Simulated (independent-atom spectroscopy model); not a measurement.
**X-ray fluorescence of ZnCu₄Sn₂Se₈**

Material: ZnCu₄Sn₂Se₈, density 5.336 g/cm³ (from a DFT-relaxed cell). Calculated with the Sherman equation for a thick sample under monochromatic light: primary fluorescence only, ideal detector. Only a fixed set of main lines is modelled (Kα, Kβ; from Sc Lℓ, Lη, Lα, Lβ1-4,6,15, Lγ1-3; from Gd Mα and Mβ, which are rough), and Siegbahn partners within 80 eV are merged at their weighted mean. Lines under 1 keV or 0.3 % are left out.

Conditions: 8.048 keV photons, incidence 45°, take-off 45° from the surface.

```csv
energy (keV),assignment,relative intensity,depth (μm)
1.379,"Se Lα1,2",6.8,0.45
1.419,Se Lβ1,3.4,0.48
1.490,"Se Lβ3,4",0.53,0.27
3.045,Sn Lℓ,2.8,1.3
3.272,Sn Lη,1.3,1.6
3.443,"Sn Lα1,2",100.0,1.8
3.663,Sn Lβ1,57.5,2.0
3.734,"Sn Lβ3,4",26.3,2.1
3.792,Sn Lβ6,0.94,2.2
3.905,"Sn Lβ2,15",15.6,2.3
4.132,Sn Lγ1,7.3,2.1
4.376,"Sn Lγ2,3",5.4,2.2
```

The depth is the 1/e sampling depth of each line in this geometry.

No peak is listed for Zn, Cu: its lines are not excited, lie outside the range or fall under the cut.
